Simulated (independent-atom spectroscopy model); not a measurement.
Simulated ion backscattering from a thin film (Rutherford cross sections with L'Ecuyer screening, mean atomic weights, no energy loss or resonances); ideal resolution, and atoms about as light as the ion give no peak. Conditions: 1.5 MeV ⁴He ions, scattering angle 160°.

Q: Which composition gives this spectrum?

```
energy (keV)  relative intensity
        1007                 7.7
        1219                47.1
        1232               100.0
        1393                49.0
```

In this model the signal per atom, relative to the largest, is 0.0525 for the peak at 1007, 0.160 for the peak at 1219, 0.170 for the peak at 1232, 1.00 for the peak at 1393.

A. K₂BiAs₁₂Se₁₂
B. K₃BiAs₆Se₁₂
C. K₂BiAs₄Se₁₁
D. K₂Bi₂As₆Se₁₃

A: B. Assignments: 1007 K, 1219 As, 1232 Se, 1393 Bi. Intensity over signal per atom gives K 7.7/0.0525 ≈ 150, As 47.1/0.160 ≈ 290, Se 100.0/0.170 ≈ 590, Bi 49.0/1.00 ≈ 49, in the ratio 3 : 6 : 12 : 1.
